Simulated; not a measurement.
Input file for the program:

Input:
```yaml
crystal:
  lattice:
    - [-1.9643197459, 3.183823882, 6.531197676]
    - [1.9643197459, -3.183823882, 6.531197676]
    - [1.9643197459, 3.183823882, -6.531197676]
  atoms:
    - { symbol: Zr, position: [0.8747748429, 0.8747748429, 0.0] }
    - { symbol: Zr, position: [0.1252251571, 0.1252251571, 0.0] }
    - { symbol: Zr, position: [0.5, 0.0, 0.5] }
    - { symbol: Si, position: [0.8092713383, 0.5, 0.3092713383] }
    - { symbol: Si, position: [0.1907286617, 0.5, 0.6907286617] }
    - { symbol: Si, position: [0.2844989557, 0.7844989557, 0.5] }
    - { symbol: Si, position: [0.7155010443, 0.2155010443, 0.5] }
    - { symbol: Cu, position: [0.5223233959, 0.3304711884, 0.1918522075] }
    - { symbol: Cu, position: [0.4776766041, 0.6695288116, 0.8081477925] }
    - { symbol: Cu, position: [0.1386189809, 0.3304711884, 0.8081477925] }
    - { symbol: Cu, position: [0.8613810191, 0.6695288116, 0.1918522075] }
kpoints:
  mp_grid: { grid: [12, 12, 12] }
hamiltonian:
  xc: r2scan
  pseudopotentials: { kind: paw }
scf:
  occupations: { method: gaussian, width: 0.05 }
relax:
  f_tol: 0.01
  max_steps: 60
  cell: { stress_tol: 0.015 }
output: { eigenvalues: true }
```

Output (shortened):

```
basis.fft_grid_basis auto: the FFT boxes are laid along the combinations [[1, 0, 1], [0, 1, 1], [0, 0, 1]] of the cell's own vectors, 6.368, 3.929 and 7.527 Å …
Pseudopotential: Zr, paw, valence charge 12
Pseudopotential: Si, paw, valence charge 4
Pseudopotential: Cu, paw, valence charge 19
Functional definition: r2SCAN
Crystal: 11 atoms, lattice volume = 163.386 Å³
Basis set: ecut = 500 eV, 4155 PW (Γ), FFT grids on a1+a3, a2+a3, a3, exchange–correlation on 192×120×240 points (64 copies of the dense FFT grid, shifted against one another)
Bands: 77, of which v1, the nominal top of the filled ones, is band 64 counted from 1 (63 counted from 0)
Symmetry: 8 space group operations
Space group: Immm (ITA 71), of the structure as read, at distance tolerance 5.5e-5 Å
k-points: 280 of 1728
SCF 1 converged in 9 iterations: F = -41673.156883 eV  dr2 = 3.09e-8
relax step   1: F+E_penalty+E_count = -41673.15688322 eV  Δ(F+E_penalty+E_count) = +0.000e0 eV  max|allowed force component| = 1.604e-2 eV/Å  Δτ_max = 0.0000 Å  P = +0.015 GPa  Ω = 163.386 Å³  (9 SCF iters, dr2 threshold 1.00e-7 eV, accepted)
Crystal: 11 atoms, lattice volume = 163.415 Å³
Basis set: ecut = 500 eV, 4159 PW (Γ), FFT grids on a1+a3, a2+a3, a3, exchange–correlation on 192×120×240 points (64 copies of the dense FFT grid, shifted against one another)
SCF 2 converged in 8 iterations: F = -41673.156821 eV  dr2 = 2.78e-9
relax step   2: F+E_penalty+E_count = -41673.15682132 eV  Δ(F+E_penalty+E_count) = +6.190e-5 eV  max|allowed force component| = 3.338e-2 eV/Å  Δτ_max = 0.0037 Å  P = -0.013 GPa  Ω = 163.415 Å³  energy of the carried Pulay correction = -1.326e-5 eV  (8 SCF …
Crystal: 11 atoms, lattice volume = 163.399 Å³
SCF 3 converged in 11 iterations: F = -41673.156913 eV  dr2 = 2.38e-12
relax step   3: F+E_penalty+E_count = -41673.15691308 eV  Δ(F+E_penalty+E_count) = -2.986e-5 eV  max|allowed force component| = 3.713e-3 eV/Å  Δτ_max = 0.0013 Å  P = +0.001 GPa  Ω = 163.399 Å³  energy of the carried Pulay correction = -6.201e-6 eV  (11 SCF iters, accepted)
Crystal: 11 atoms, lattice volume = 163.399 Å³
SCF 4 converged in 5 iterations: F = -41673.156920 eV  dr2 = 2.74e-12
relax step   4: F+E_penalty+E_count = -41673.15691964 eV  Δ(F+E_penalty+E_count) = -6.561e-6 eV  max|allowed force component| = 3.713e-3 eV/Å  Δτ_max = 0.0000 Å  P = +0.001 GPa  Ω = 163.399 Å³  stress off target by 1.64e-2 GPa  SCF on the basis re-selected at …
Crystal: 11 atoms, lattice volume = 163.401 Å³
SCF 5 converged in 6 iterations: F = -41673.156921 eV  dr2 = 1.22e-10
relax step   5: F+E_penalty+E_count = -41673.15692105 eV  Δ(F+E_penalty+E_count) = -1.403e-6 eV  max|allowed force component| = 1.830e-3 eV/Å  Δτ_max = 0.0001 Å  P =  0.000 GPa  Ω = 163.401 Å³  energy of the carried Pulay correction = -8.127e-7 eV  (6 SCF …
Crystal: 11 atoms, lattice volume = 163.401 Å³
SCF 6 converged in 5 iterations: F = -41673.156921 eV  dr2 = 6.01e-12
relax step   6: F+E_penalty+E_count = -41673.15692126 eV  Δ(F+E_penalty+E_count) = -2.100e-7 eV  max|allowed force component| = 1.831e-3 eV/Å  Δτ_max = 0.0000 Å  P =  0.000 GPa  Ω = 163.401 Å³  stress off target by 4.48e-3 GPa  SCF on the basis re-selected at …
SCF converged after 5 iterations
Stability not checked: this state was not tested for a lower state beside it, because too few of the mixer's solves of this state at the end of the SCF gave a …
Free energy (F): -41673.156921 eV
Harris-Foulkes:  -41673.156921 eV  (|F-HF|=2.18e-11)
Internal energy: -41673.150769 eV  (E = F + TS)
E sigma→0 (E₀):  -41673.153845 eV
Entropy (-TS):   -0.006152 eV (-0.559 meV/atom)
Fermi energy:    14.986176 eV
--- Per-component energies (eV) ---
  E_band       = -1923.488197
  E_kinetic    = 2367.928212
  E_local      = -23611.457494  (includes V_loc(G=0)·N_el)
  E_nonlocal   = 1899.078180
  E_hartree    = 10437.318357
  E_xc         = -1018.924791
  E_vxc        = -1348.004141  (∫ρ·V_xc dr)
  E_paw        = -17687.616580  (= ΣΔE_a)
  E_vpaw       = -2188.277588  (= ΣTr[D̂ρ^β])
  E_aug_tail   = 0.000658  (compensation charges beyond the density's cutoff)
  E_vtau       = 82.607479  (kinetic-family band-sum trace: ∫τ·v_τ [+ j·A + Jᵃ·Aᵃ] dr)
  E_ewald      = -14057.472922
  E_core_change = -2.004389  (= ΣΔE_core)
  E_smearing   = -0.006152  (= −TS)
  E_closure    = 0.000000  (closes the sum)
  Σ components = -41673.156921   (vs F -41673.156921, Δ=0.00e0)
--- Forces (eV/Å), atoms counted from 1 ---
  atom   1  Zr     0.00000000     0.00000000     0.00068260
  atom   2  Zr     0.00000000     0.00000000    -0.00068260
  atom   3  Zr     0.00000000     0.00000000     0.00000000
  atom   4  Si     0.00000000     0.00183086     0.00000000
  atom   5  Si     0.00000000    -0.00183086     0.00000000
  atom   6  Si     0.00000000     0.00000000     0.00092105
  atom   7  Si     0.00000000     0.00000000    -0.00092105
  atom   8  Cu     0.00000000    -0.00076220    -0.00077631
  atom   9  Cu     0.00000000     0.00076220     0.00077631
  atom  10  Cu     0.00000000     0.00076220    -0.00077631
  atom  11  Cu     0.00000000    -0.00076220     0.00077631
  max |Σ_I F_I| component: 1.73e-17 eV/Å
--- Stress (GPa, compression-positive) ---
       -0.004168       0.000000       0.000000
        0.000000      -0.000843       0.000000
        0.000000       0.000000       0.004482
  P = ⅓ Tr σ = -0.0002 GPa (-0.002 kbar)
--- Band table (eV; the first three rows and the last of 280) ---
  k-point 0: bands = ["-102.6532", "-102.6527", "-102.6488", "-102.6483", "-58.5327", "-58.5326", "-58.5057", "-58.5050", "-58.4550", "-58.4513", "-58.4503", "-58.4466", "-58.4249", "-58.4206", "-58.3986", "-58.3951", "-35.9173", "-35.8953", "-35.8367", …
  k-point 1: bands = ["-102.6532", "-102.6527", "-102.6488", "-102.6483", "-58.5327", "-58.5326", "-58.5057", "-58.5050", "-58.4549", "-58.4516", "-58.4500", "-58.4467", "-58.4248", "-58.4208", "-58.3985", "-58.3953", "-35.9169", "-35.8950", "-35.8365", …
  k-point 2: bands = ["-102.6531", "-102.6528", "-102.6487", "-102.6484", "-58.5327", "-58.5326", "-58.5056", "-58.5051", "-58.4547", "-58.4521", "-58.4496", "-58.4470", "-58.4244", "-58.4211", "-58.3981", "-58.3955", "-35.9159", "-35.8943", "-35.8360", …
  k-point 279: bands = ["-102.6532", "-102.6527", "-102.6488", "-102.6483", "-58.5328", "-58.5326", "-58.5057", "-58.5049", "-58.4550", "-58.4513", "-58.4503", "-58.4466", "-58.4249", "-58.4207", "-58.3986", "-58.3951", "-35.9169", "-35.8957", "-35.8367", …
--- Relaxed structure (4 steps of the walk, 3 accepted, 2 SCFs on fresh bases) ---
  F+E_penalty+E_count = -41673.15692126 eV   max|allowed force component| = 1.831e-3 eV/Å   (the final SCF, on the basis selected at the relaxed cell)
  cell:  # Å, volume = 163.4010 Å³
    - [-1.9646631328731108, 3.1834169024385264, 6.531502564360581]
    - [1.9646631328731108, -3.1834169024385264, 6.531502564360581]
    - [1.9646631328731108, 3.1834169024385264, -6.531502564360581]
  atoms:
    - { symbol: Zr, position: [0.874674664843376, 0.874674664843376, 0.0] }
    - { symbol: Zr, position: [0.12532533515662375, 0.12532533515662375, 0.0] }
    - { symbol: Zr, position: [0.5, 0.0, 0.5] }
    - { symbol: Si, position: [0.8093004921987264, 0.5, 0.3093004921987264] }
    - { symbol: Si, position: [0.19069950780127365, 0.49999999999999994, 0.6906995078012736] }
    - { symbol: Si, position: [0.2845093781659986, 0.7845093781659985, 0.49999999999999994] }
    - { symbol: Si, position: [0.7154906218340015, 0.21549062183400136, 0.5000000000000001] }
    - { symbol: Cu, position: [0.5222176795582056, 0.3304518652559825, 0.19176581430222325] }
    - { symbol: Cu, position: [0.47778232044179436, 0.6695481347440174, 0.8082341856977767] }
    - { symbol: Cu, position: [0.13868605095375927, 0.33045186525598236, 0.8082341856977768] }
    - { symbol: Cu, position: [0.8613139490462407, 0.6695481347440175, 0.19176581430222317] }
```

Cost: roughly 30 core-minutes on shared cores.

The first step of the workflow began from a Materials Project structure, measured or hypothetical; the Crystallography Open Database copy checked does not list it. Whether it is the stable phase at ambient conditions was not checked. The r²SCAN relaxation kept the symmetry of its start; its stability against distortions is not shown here. No spin polarisation was allowed. Spin–orbit coupling is left out wherever it is not named.

Potentials: the later of the program's two PAW sets.

The program is a plane-wave DFT code.
